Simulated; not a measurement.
Vacancy hop by nudged elastic band: LuAl₂Ge₂

The input file (plane waves):

```yaml
crystal:
  lattice:
    - [8.35204634, 2.51e-06, 0.0]
    - [-4.176022, 7.23308498, 0.0]
    - [0.0, 0.0, 6.640476]
  atoms:
    - { symbol: Al, position: [0.33605545, 0.16883532, 0.36217362] }
    - { symbol: Lu, position: [-0.0019374, -0.0001287, -0.00055587] }
    - { symbol: Ge, position: [0.16764085, 0.33611996, 0.24923447] }
    - { symbol: Ge, position: [0.33258453, 0.16597758, 0.75036817] }
    - { symbol: Al, position: [0.1669239, 0.83441691, 0.64353398] }
    - { symbol: Al, position: [0.33408042, 0.66823372, 0.35857716] }
    - { symbol: Lu, position: [0.00403544, 0.49679352, 0.00228604] }
    - { symbol: Ge, position: [0.16350051, 0.83175857, 0.24968355] }
    - { symbol: Ge, position: [0.33324098, 0.66512638, 0.75055687] }
    - { symbol: Al, position: [0.66703896, 0.33357505, 0.64285677] }
    - { symbol: Al, position: [0.83386963, 0.16514554, 0.36324652] }
    - { symbol: Lu, position: [0.50153259, 0.00442154, 0.00066548] }
    - { symbol: Ge, position: [0.66584104, 0.32786182, 0.25058701] }
    - { symbol: Ge, position: [0.83317686, 0.16636689, 0.74673691] }
    - { symbol: Al, position: [0.66495037, 0.8272951, 0.63339511] }
    - { symbol: Al, position: [0.8284525, 0.66188668, 0.35904609] }
    - { symbol: Lu, position: [0.50139637, 0.50178658, -0.00043741] }
    - { symbol: Ge, position: [0.66819863, 0.8390146, 0.25009458] }
    - { symbol: Ge, position: [0.83541121, 0.67110812, 0.74940273] }
kpoints:
  mp_grid: { grid: [2, 2, 2] }
magnetization:
  spin_polarized: false
scf:
  occupations: { method: cold, width: 0.15 }
hamiltonian:
  pseudopotentials: { kind: paw }
  xc: pbe
basis:
  ecutwfc: 420
neb:
  images: 3
  relax_end_points: true
  climbing: true
  f_tol: 0.05
  max_iterations: 40
  order_check: false
  final_atoms:
    - { symbol: Al, position: [0.17166775, 0.33922461, 0.63998992] }
    - { symbol: Lu, position: [-0.0019374, -0.0001287, -0.00055587] }
    - { symbol: Ge, position: [0.16764085, 0.33611996, 0.24923447] }
    - { symbol: Ge, position: [0.33258453, 0.16597758, 0.75036817] }
    - { symbol: Al, position: [0.1669239, 0.83441691, 0.64353398] }
    - { symbol: Al, position: [0.33408042, 0.66823372, 0.35857716] }
    - { symbol: Lu, position: [0.00403544, 0.49679352, 0.00228604] }
    - { symbol: Ge, position: [0.16350051, 0.83175857, 0.24968355] }
    - { symbol: Ge, position: [0.33324098, 0.66512638, 0.75055687] }
    - { symbol: Al, position: [0.66703896, 0.33357505, 0.64285677] }
    - { symbol: Al, position: [0.83386963, 0.16514554, 0.36324652] }
    - { symbol: Lu, position: [0.50153259, 0.00442154, 0.00066548] }
    - { symbol: Ge, position: [0.66584104, 0.32786182, 0.25058701] }
    - { symbol: Ge, position: [0.83317686, 0.16636689, 0.74673691] }
    - { symbol: Al, position: [0.66495037, 0.8272951, 0.63339511] }
    - { symbol: Al, position: [0.8284525, 0.66188668, 0.35904609] }
    - { symbol: Lu, position: [0.50139637, 0.50178658, -0.00043741] }
    - { symbol: Ge, position: [0.66819863, 0.8390146, 0.25009458] }
    - { symbol: Ge, position: [0.83541121, 0.67110812, 0.74940273] }
```

The command:

```bash
dft run input.yaml --threads 4 --pin off --max-ram 8192MiB --backend cpu --events-out ev --progress --plain --runs-dir out
```

Origin of the cell: a database entry, scaled a little.

The cell is 2×2×1 cells of LuAl2Ge2 with one Al taken out; atom 1 (Al) hops into the empty site, 3.04 Å away before the end points are relaxed. All atoms were shaken by about 0.02 Å first.

Output (shortened):

```
Warning: neb: disabling space-group detection — the band's intermediate images generally break the endpoint symmetry, so no spatial operation reduces the k-mesh or symmetrises the density, ex […]
Pseudopotentials: kind: paw
Pseudopotential: Al, paw, valence charge 3, recommended cutoff 420 eV (normal), Al.paw
Pseudopotential: Lu, paw, valence charge 25, recommended cutoff 420 eV (normal), Lu.paw
Pseudopotential: Ge, paw, valence charge 14, recommended cutoff 420 eV (normal), Ge.paw
Functional definition: PBE
  exchange = pbe_x(kappa = kappa, mu = beta*pi^2/3)
  correlation = pbe_c(beta = beta)
parallel-image band execution: 3 concurrent image workers
NEB image 0
Crystal: 19 atoms, lattice volume = 401.158 Å³
Basis set: ecut = 420 eV, 7811 PW (Γ), exchange–correlation on 120×120×90 points (8 copies of the dense FFT grid, shifted against one another)
[… 9 lines left out …]
Initial density: superposition of atomic densities (neutral atoms: chi_scale 0, normalization atom), corrected by the library's trained network
Functional: x = pbe(κ = 0.804, μ = 0.219515), c = pbe(β = 0.066725)
SCF iter   1: F=—  HF=-97058.397535 eV  Δρ=2.19e-3  dr2=4.61e-2
SCF iter   2: F=—  HF=-97058.393553 eV  S|Δr|=    0.00e0  Δρ=1.67e-3  dr2=3.50e-2  defer=5
SCF iter   3: F=—  HF=-97058.386110 eV  S|Δr|=    0.00e0  Δρ=3.83e-4  dr2=1.67e-3  defer=5
[… 3 lines left out …]
SCF iter   7: F=—  HF=-97058.385509 eV  S|Δr|=    0.00e0  Δρ=1.87e-5  dr2=3.03e-6  defer=3
SCF iter   8: F=—  HF=-97058.385509 eV  S|Δr|=    0.00e0  Δρ=8.07e-6  dr2=6.15e-7  defer=3
SCF iter   9: F=-97058.385509 eV  HF=-97058.385509 eV  S|Δr|=    0.00e0  Δρ=3.22e-6  dr2=7.31e-8
NEB iter   1: max|band force component| = 4.054e0 eV/Å  barrier→ = 2.3853 eV  barrier← = 2.3854 eV  Δτ_max = 0.2000 Å  (57 SCF iters)
NEB iter   2: max|band force component| = 1.098e0 eV/Å  barrier→ = 1.2093 eV  barrier← = 1.2093 eV  Δτ_max = 0.0810 Å  (36 SCF iters)
NEB iter   3: max|band force component| = 3.026e-1 eV/Å  barrier→ = 1.0827 eV  barrier← = 1.0828 eV  CI = image 2  Δτ_max = 0.0554 Å  (30 SCF iters)
NEB iter   4: max|band force component| = 5.264e-2 eV/Å  barrier→ = 1.0508 eV  barrier← = 1.0508 eV  CI = image 2  Δτ_max = 0.0076 Å  (33 SCF iters)
NEB iter   5: max|band force component| = 1.119e-2 eV/Å  barrier→ = 1.0494 eV  barrier← = 1.0494 eV  CI = image 2  Δτ_max = 0.0000 Å  (23 SCF iters)
--- NEB band (5 images, 5 band iterations, 179 SCF iterations, 88 more in tests of the images' electronic states and relaxations of end points) ---
  forward barrier  = 1.049361 eV
  backward barrier = 1.049396 eV
  lagrangian_above_aufbau_ev (what the smearing adds, to first order; not taken off the barriers): saddle image -0.003034 eV, end points -0.020894 and -0.020610 eV
  climbing image's point = of an order that was not read
  energies are F+E_penalty+E_count in eV, relative to image 0
  image     s (Å)  Δ vs image 0  max|band force component| (eV/Å)
      0    0.0000      0.000000                                 —
      1    0.7916      0.424635                          1.119e-2
  *   2    1.5832      1.049361                          7.512e-3
      3    2.3745      0.424891                          1.095e-2
      4    3.1658     -0.000035                                 —
```

The converged band:

```csv
image,path over all atoms (Å),ΔF (eV),Al x,y,z (Å)
0,0.00,0.000,2.00,1.25,2.44
1,0.79,0.425,1.59,1.49,2.85
2,1.58,1.049,1.05,1.81,3.32
3,2.37,0.425,0.50,2.12,3.79
4,3.17,0.000,0.09,2.36,4.20
```

Highest image (2), forces in eV/Å:

```xyz
19
Lattice="8.352 0.000 0.000 -4.176 7.233 0.000 0.000 0.000 6.640" Properties=species:S:1:pos:R:3:forces:R:3 pbc="T T T" image=2
Al    1.045    1.808    3.320    0.000    0.000    0.000
Lu   -0.059   -0.105    0.000    0.001    0.002    0.000
Ge   -0.048    2.440    1.284    0.001    0.000   -0.005
Ge    2.139    1.177    5.357   -0.001    0.001    0.005
Al   -1.993    6.082    4.287    0.003    0.006    0.003
Al   -0.092    4.768    2.354   -0.003   -0.006   -0.003
Lu   -2.200    3.682    0.004   -0.008    0.004   -0.005
Ge   -2.073    6.253    1.718    0.006   -0.004   -0.002
Ge   -0.012    4.597    4.922   -0.006    0.004    0.002
Al    4.177    2.303    4.287   -0.003   -0.006    0.003
Al    6.266    1.314    2.354    0.003    0.006   -0.003
Lu    4.291   -0.065   -0.003    0.007   -0.004    0.005
Ge    3.989    2.287    1.718    0.006   -0.003   -0.002
Ge    6.454    1.330    4.922   -0.006    0.003    0.002
Al    1.996    6.082    4.357    0.000    0.000   -0.007
Al    4.271    4.769    2.284    0.000    0.000    0.007
Lu    2.150    3.722    0.000   -0.001   -0.002    0.000
Ge    2.093    6.026    1.765   -0.004    0.002    0.002
Ge    4.174    4.824    4.876    0.004   -0.002   -0.002
```

Barrier of this path: 1.05 eV forwards, 1.05 eV backwards, after 5 band iterations.

Caveats: no moments, though an odd count or open d shells may carry them; no spin-orbit coupling, though heavy elements are present; the k mesh is coarse if the cell is a metal; a small cell with a neutral vacancy and no spin, whose shape can make like sites unlike; the cell is held at a rescaled volume, and strain moves barriers; the hop was drawn among near neighbours and need not be the easiest path; few images and a loose tolerance, and neither the top nor the ends were tested for their order.

It ran for 5.9 min on 4 threads of Arm Neoverse V1, with other jobs on the host, peak memory 2.4 GiB, from the program's own first density.
